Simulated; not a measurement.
An acoustic mirror alternates quarter-wave layers of high and low impedance; the larger the ratio, the fewer layers.

bcc W serves as the reference. Each row is paired with the reference. Frequency 2 GHz, 2 pairs, polycrystalline averages.

Computed with a plane-wave PAW program. density: r²SCAN, relaxed cell; longitudinal speed: r²SCAN, elastic tensor, Hill average.

Runs started from generated or typed cells of the structure named: bcc Ta; TaC; bcc W. No claim is made that these are known or stable phases: Mg2ZnO3 (P-3m1, hP6). Over 15 meV/atom above the lowest phase of their formula at hand: polar orthorhombic HfO2 (21 meV/atom, r²SCAN). Spin–orbit coupling is left out unless named.

Definitions used: Z = ρ v_l; layer = v_l/4f; ratio = larger Z over smaller Z; isolation ≈ 20 × 2 × log₁₀(ratio), up to a constant set by the substrate.

```tsv
crystal	density (g/cm³)	v_l (km/s)	impedance (MRayl)	quarter wave (nm)	impedance ratio	isolation (dB)
LiTaO3 (R3c)	7.45	5.88	?	?	?	?
polar orthorhombic HfO2 (Pca2₁)	10.47	6.03	63.13	754	1.606	8
Mg2ZnO3 (P-3m1, hP6)	4.75	8.12	?	?	?	?
bcc Ta	16.65	4.17	?	?	?	?
TaC (rock salt)	14.43	6.71	96.83	839	1.047	1
bcc W, reference	19.20	5.28	101.38	660	1.000	0
```

Task: Some entries are withheld; supply them.

Result: 
- Mg2ZnO3 (P-3m1, hP6): Z = 4.75 × 8.12 = 38.57 MRayl; quarter wave: 8.12 km/s/(4 × 2 GHz) = 1020 nm; impedance ratio: larger of 38.57/101.38 and its inverse = 2.628; isolation: 20 × 2 × log₁₀(2.628) = 17 dB.
- LiTaO3: Z = 7.45 × 5.88 = 43.81 MRayl; quarter wave: 5.88 km/s/(4 × 2 GHz) = 735 nm; impedance ratio: larger of 43.81/101.38 and its inverse = 2.314; isolation: 20 × 2 × log₁₀(2.314) = 15 dB.
- bcc Ta: Z = 16.65 × 4.17 = 69.43 MRayl; quarter wave: 4.17 km/s/(4 × 2 GHz) = 521 nm; impedance ratio: larger of 69.43/101.38 and its inverse = 1.460; isolation: 20 × 2 × log₁₀(1.460) = 7 dB.

In order of impedance ratio, highest first: Mg2ZnO3 (P-3m1, hP6) (2.628 ± 0.083), LiTaO3 (2.314 ± 0.073), polar orthorhombic HfO2 (1.606 ± 0.051), bcc Ta (1.460 ± 0.046), TaC (1.047 ± 0.033). The ± follows from allowances picked for this note (density 1 %, longitudinal speed 3 %), carried to first order and added in quadrature, each row's own inputs moving alone; ≈ joins neighbours closer than their two ± added in quadrature.

Sputtered films are textured or amorphous and softer than these crystals; shear waves need a mirror of their own. Where several phases of a formula are at hand, those over 0.1 eV/atom above the lowest were not drawn (by r²SCAN where it compared them, else by the largest value; a layered or molecular lowest phase counts only with a dispersion term); other phases could lie lower still. Rows are a sample by related chemistry or structure, familiar materials first, kept where one row at least reaches a ratio of 2.5. Limits of the draw: impedance over 8 MRayl; for moduli and speeds, an anisotropy index under 2.5, no layered crystals; no unfamiliar magnets, and cubic perovskites only if shown or known to be stable. As a rule kept out of such tables: 4f compounds, open-shell compounds run without a Hubbard term, cells found unstable in the tests at hand, cells close to a higher symmetry, and runs set to a pressure or over 12 % in volume from the crystal's fullest run.
